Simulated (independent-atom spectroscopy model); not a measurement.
**NdSb₂Pd: electron backscattering and penetration**

Material: NdSb₂Pd, density 8.58 g/cm³ (from a cell in the Crystallography Open Database). Monte Carlo simulation with 6000 electron tracks, free-atom Dirac elastic cross sections and the Joy-Luo stopping power; no straggling, secondaries or channelling.

Beam tilt 45° from the normal.

```csv
beam (keV),backscatter coefficient,mean exit energy / beam energy,depth holding 99 % of tracks (nm),median deposition depth (nm),radius holding 90 % of exits (nm)
10,0.50,0.77,360,94,200
25,0.52,0.78,1500,420,870
30,0.52,0.79,2000,560,1100
```

Run: 1.9 s of CPU time on 1 thread of Intel(R) Xeon(R) Processor @ 2.60GHz (shared host), peak memory 0.87 GiB.
